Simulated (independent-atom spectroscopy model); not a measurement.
Model calculation of the specular X-ray reflectivity by Parratt recursion with Névot-Croce roughness and Henke factors; no beam divergence or background; θ is the grazing angle of incidence, not 2θ. Photon energy 8047.8 eV (λ = 1.5406 Å).

Q: A film of Cu lies on Si (density 2.33 g/cm³, roughness 0.81 nm). What thickness, density and surface roughness give this curve?

(θ (°), log₁₀ R): (0.070, 0.00), (0.090, 0.00), (0.110, -0.01), (0.130, -0.01), (0.150, -0.01), (0.170, -0.01), (0.190, -0.01), (0.210, -0.01), (0.230, -0.02), (0.250, -0.02), (0.270, -0.02), (0.290, -0.02), (0.310, -0.03), (0.330, -0.03), (0.350, -0.04), (0.370, -0.06), (0.390, -0.15), (0.410, -0.43), (0.430, -1.25), (0.450, -0.71), (0.470, -1.45), (0.490, -1.17), (0.510, -1.13), (0.530, -2.20), (0.550, -1.48), (0.570, -1.42), (0.590, -2.24), (0.610, -2.03), (0.630, -1.66), (0.650, -2.01), (0.670, -3.05), (0.690, -2.08), (0.710, -1.99), (0.730, -2.57), (0.750, -3.06), (0.770, -2.29), (0.790, -2.31), (0.810, -2.99), (0.830, -3.25), (0.850, -2.56)

A: The curve was made with thickness 48.9 nm, density 8.56 g/cm³ and roughness 0.92 nm. In a fit the fringe spacing fixes the thickness, the fringe contrast, and the critical angle where the film's is the higher one, the density, and the decay at high angle the roughness. Three successive clear minima on this grid, from 0.67° to 0.83°, give λ/(2Δsin θ) ≈ 55 nm without a refraction correction.
